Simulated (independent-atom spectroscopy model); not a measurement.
Calculated: angle-resolved photoelectron peak ratio of a uniform film on a substrate, with effective attenuation lengths from TPP-2M inelastic mean free paths (nominal band gaps) corrected for elastic scattering by the single-scattering albedo, Dirac-Hartree-Slater cross sections, magic-angle geometry in the dipole approximation. Angles are from the surface normal. Film Be (1.79 g/cm³) on Si (2.33 g/cm³), photon energy 9251.7 eV, peaks Be 1s (film) and Si 1s (substrate).

Attenuation lengths: 15.3 nm for the film peak in the film, 12.8 nm for the substrate peak in the film and 12.1 nm in the substrate.

Task: The model is R = R∞·[1 − exp(−d/(L_f cos θ))]/exp(−d/(L_s cos θ)), with L_f and L_s the lengths of the film and substrate peaks in the film, and R∞ = 0.01317 the ratio of the two bulk signals. How thick is the film?

```
emission angle (°)  film/substrate ratio
                 0               0.00377
                10               0.00384
                20               0.00406
                30               0.00448
                40               0.00519
                45               0.00574
                50               0.00647
                55               0.00749
```

Result: d = 3.7 nm. At normal emission 1 − exp(−d/L_f) = 0.215 and exp(−d/L_s) = 0.749, which gives R ≈ 0.00377.
